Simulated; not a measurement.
## Structure search for KDyBr3

These are results of DFT PBE, scalar-relativistic, plane waves, PAW, and for the lanthanide a 4f-in-core norm-conserving potential, in the program, not measurements. Settings: cutoff 630 eV, Γ-centred meshes spaced at most about 0.3 Å⁻¹, and about 0.25 Å⁻¹ or finer for metals (2π included), Gaussian smearing. No spin polarisation.

Formation energies are uncorrected and refer to the elements' standard structures at the same level. The references include crystalline Br.

All energies are static (0 K, no zero-point motion). Only the structures computed here compete, so a lower one can exist. In Pm-3m at 35.7 Å³/atom, R-3m, Pm-3m at 37.3 Å³/atom an odd number of valence electrons (the lanthanide is held trivalent, its 4f shell in the core) allows no gap without spin; another valence of the lanthanide, a larger cell or a magnetic state could open one. The reference form of Br is held partly by dispersion forces, which this level lacks.

Invented guesses were relaxed alike, and ends that match in structure were merged. ΔE counts from the first row. Coordination counts Br atoms around Dy and K (those within 1.25 times the shortest such distance or 1.15 times the sum of covalent radii, 1.27 where that leaves under three; the shortest distance is added where it exceeds 1.18 times the sum of covalent radii). The ends were matched against large subsets of the Crystallography Open Database and the Materials Project, so a missing match doesn't prove that a structure is unreported.

```tsv
#	reached from	type and space group	atoms	Å³/atom	coordination	ΔE (meV/atom)	gap on mesh (eV)	in databases
1	RbVF3 type (Pm-3m)	cubic perovskite, Pm-3m (No. 221)	5	35.7	K 12 from 4.0 Å, Dy 6	0	0.00	no match
2	random cell	R-3m (No. 166)	5	39.5	K 6, Dy 6	674	0.00	no match
3	RbAuCl3 type (Pm-3m)	cubic perovskite, Pm-3m (No. 221)	5	37.3	K 6, Dy 12 from 4.0 Å	929	0.00	no match
```

The lowest: Space group Pm-3m (No. 221), cubic, a = 5.631 Å. Around K lie 12 Br at 3.98 Å; Dy has 6 Br at 2.82 Å; Br is surrounded by 2 Dy at 2.82 Å, 4 K at 3.98 Å and 8 Br at 3.98 Å. Its energy over the elements is −1.53 eV/atom. It lies below the elements, which doesn't yet make it stable against other compounds or structures. An observed structure of this formula, if there is one, may be missing.

```
K Dy Br
1.0
     5.63110    0.00000    0.00000
     0.00000    5.63110    0.00000
     0.00000    0.00000    5.63110
K Dy Br
1 1 3
Cartesian
  0.0000 0.0000 0.0000
  2.8156 2.8156 2.8156
  2.8156 2.8156 0.0000
  0.0000 2.8156 2.8156
  2.8156 0.0000 2.8156
```

The second: Space group R-3m (No. 166), trigonal, a = 6.568 Å, c = 15.851 Å. Around K lie 6 Br at 3.25 Å; Dy is surrounded by 6 Br at 3.28 Å; around Br lie 2 K at 3.25 Å, 4 Br at 3.28 Å and 2 Dy at 3.28 Å. Counting Br atoms around Dy and K, the first has K 12 from 4.0 Å, Dy 6 and the second has K 6, Dy 6. Cells relaxed within their symmetry can be saddle points.

```cif
data_structure
_symmetry_space_group_name_H-M 'R-3m:H'
_symmetry_Int_Tables_number 166
_cell_length_a 6.5683
_cell_length_b 6.5683
_cell_length_c 15.8514
_cell_angle_alpha 90.000
_cell_angle_beta 90.000
_cell_angle_gamma 120.000
_cell_volume 592.25
loop_
_atom_site_label
_atom_site_type_symbol
_atom_site_symmetry_multiplicity
_atom_site_Wyckoff_symbol
_atom_site_fract_x
_atom_site_fract_y
_atom_site_fract_z
_atom_site_occupancy
K1 K 3 a 0.00000 0.00000 0.00000 1
Dy1 Dy 3 b 0.33333 0.66667 0.16667 1
Br1 Br 9 d 0.16667 0.33333 0.83333 1
```

Some candidate types were left out of the draw beforehand, so a known form may be missing.

The lanthanide is trivalent by construction, without f bands, f moments or other valences. The reference runs of the other elements, and any phases without the lanthanide, used 420 eV, which shifts energies against them by under 10 meV/atom. The lanthanide's reference is the lowest of its hcp, dhcp and fcc cells.
